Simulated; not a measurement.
# SiGe (P6_3mc), symmetry broken, then relaxed

The calculation used DFT r2SCAN, scalar-relativistic, plane waves, PAW. Cutoff 500 eV, Γ-centred 6×6×4 k-points, Gaussian smearing of 0.05 eV. No spin polarisation. Energies are free energies at this smearing, counted from the undisturbed cell; pressure is positive in compression.

Zero of the scan (relaxed at this level; it needn't be the usual structure):

```
Si Ge
1.0
     3.90438    0.00000    0.00000
    -1.95219    3.38129    0.00000
     0.00000    0.00000    6.45368
Si Ge
2 2
Direct
  0.66667 0.33333 0.87447
  0.33333 0.66667 0.37447
  0.66667 0.33333 0.50053
  0.33333 0.66667 0.00053
```

The atoms are displaced (Å, in the unstrained cell):

| atom | ux | uy | uz |
| --- | --- | --- | --- |
| Si1 | -0.080 | 0.051 | -0.237 |
| Si2 | 0.110 | -0.037 | 0.024 |
| Ge3 | -0.058 | 0.128 | 0.112 |
| Ge4 | 0.029 | -0.143 | 0.100 |

The cell is strained by (0.0247, -0.0219, -0.0280, -0.0128, 0.0321, 0.0992) (xx, yy, zz, yz, xz, xy; engineering shear). Cell and atoms are then relaxed.

**Question.** Does the relaxation return to the undisturbed structure?

**Answer.** Yes (up to a choice of domain or origin): same space group and volume, and an energy 0.0 meV/atom from it. The disturbance itself cost 538.9 meV/atom. The final space group reads P6_3mc (tolerance 0.05 Å) and the volume changes by 0.03 %.

Final structure:

```
Si Ge
1.0
     3.90759    0.00036   -0.00013
    -1.95344    3.38294   -0.00014
     0.00000   -0.00044    6.44681
Si Ge
2 2
Direct
  0.66599 0.33275 0.87464
  0.33400 0.66723 0.37461
  0.66742 0.33399 0.50037
  0.33259 0.66603 0.00038
```

The relaxation, step by step (energy from the first step; small jumps at an unchanged geometry come where the plane waves are selected anew for the new cell):

```
step  ΔE (meV/atom) largest force component (eV/Å) pressure (GPa)
   1            0.0                           7.845            9.80
   2         -457.5                           1.358            2.47
   3         -533.7                           0.328            1.61
   4         -537.9                           0.183            0.44
   5         -538.7                           0.004           -0.01
   6         -538.9                           0.004           -0.01
```

Frames along the relaxation (Å, eV/Å):

```xyz
4
Lattice="4.001 0.194 0.063 -1.833 3.211 -0.053 0.104 -0.041 6.273" Properties=species:S:1:pos:R:3:forces:R:3 pbc="T T T" step=1
Si    2.064    1.211    5.278    1.610   -1.279    7.845
Si    0.262    2.159    2.360   -2.537    1.343    0.403
Ge    2.057    1.300    3.271    2.477   -1.088   -6.120
Ge    0.136    2.066    0.088   -1.550    1.024   -2.129
4
Lattice="3.988 0.136 0.042 -1.874 3.240 -0.038 0.071 -0.032 6.333" Properties=species:S:1:pos:R:3:forces:R:3 pbc="T T T" step=2
Si    2.074    1.146    5.501    0.572   -0.744    1.358
Si    0.157    2.193    2.362   -1.083    0.667    0.333
Ge    2.070    1.245    3.205    1.034   -0.687   -0.845
Ge    0.051    2.113    0.023   -0.523    0.764   -0.845
4
Lattice="3.872 -0.013 0.000 -1.948 3.385 -0.008 0.001 -0.015 6.396" Properties=species:S:1:pos:R:3:forces:R:3 pbc="T T T" step=3
Si    1.922    1.060    5.592   -0.183    0.328    0.009
Si    0.012    2.284    2.392   -0.058   -0.127   -0.025
Ge    1.945    1.139    3.209    0.025    0.058   -0.186
Ge   -0.030    2.236   -0.016    0.215   -0.260    0.203
4
Lattice="3.902 -0.003 -0.001 -1.953 3.377 0.000 -0.002 0.000 6.436" Properties=species:S:1:pos:R:3:forces:R:3 pbc="T T T" step=4
Si    1.937    1.101    5.620    0.003    0.057    0.183
Si    0.012    2.270    2.411   -0.075   -0.010    0.020
Ge    1.958    1.145    3.228    0.051   -0.033   -0.171
Ge   -0.013    2.230    0.002    0.021   -0.014   -0.032
4
Lattice="3.908 0.000 0.000 -1.953 3.383 0.000 0.000 0.000 6.447" Properties=species:S:1:pos:R:3:forces:R:3 pbc="T T T" step=5
Si    1.952    1.126    5.638    0.001    0.002   -0.004
Si    0.002    2.257    2.415   -0.002   -0.002    0.000
Ge    1.956    1.130    3.226   -0.001   -0.003    0.003
Ge   -0.001    2.253    0.002    0.002    0.002    0.001
4
Lattice="3.908 0.000 0.000 -1.953 3.383 0.000 0.000 0.000 6.447" Properties=species:S:1:pos:R:3:forces:R:3 pbc="T T T" step=6
Si    1.952    1.126    5.638    0.002    0.002   -0.004
Si    0.002    2.257    2.415   -0.002   -0.002    0.000
Ge    1.956    1.130    3.226   -0.001   -0.003    0.003
Ge   -0.001    2.253    0.002    0.002    0.002    0.001
```

Wall time of the runs with 4 atoms in the input, where recorded: r2SCAN single point (2 runs), 12 to 29 s each on 1 to 2 threads; r2SCAN cell relaxation, 2.9 min on 2 threads. They ran on AMD EPYC (Zen 3) or Intel Xeon at 2.5 GHz (Skylake/Cascade Lake). Launch command of the longest: `dft run input.yaml --threads 2 --pin off --max-ram 5120MiB --backend cpu --events-out ev --progress --plain --runs-dir out`. Each time covers all that its run computed. The hosts were shared with other jobs. The program was a development build.
